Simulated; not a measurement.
Crystals of one structure type (CsCl type) and one family of elements, relaxed and computed with r²SCAN in a plane-wave PAW code.

```
crystal  V (Å³/atom)  B₀ by P(V) fit (GPa)
-------  -----------  --------------------
TaN            10.22                   337
NbP            15.00                     ?
TaAs           16.37                   191
NbAs           16.52                   174
```

**Question.** Fit a straight line to ln B₀ against ln V and predict the withheld value.

**Answer.** Least squares on the 3 shown rows: ln B₀ = -1.29 × ln V + (8.818), with a scatter of 3 %. For NbP this gives 205. The run itself gave 195. With two parameters fitted to three rows, the scatter understates the line's uncertainty, so this miss doesn't show that NbP departs from the trend.

Constructed cells (a structure type filled with these elements, in neither database checked): TaN, CsCl type; NbP, CsCl type; TaAs, CsCl type; NbAs, CsCl type. For none of the four is the CsCl type the usual ambient phase. All cells were relaxed under the symmetry of their starts (and spin orders); stability against distortions was not tested throughout. Rows with no word on spin ran without spin polarisation. Scalar-relativistic: spin–orbit coupling is off unless named, which matters more the heavier the elements.

Potentials: the later of the program's two PAW sets.
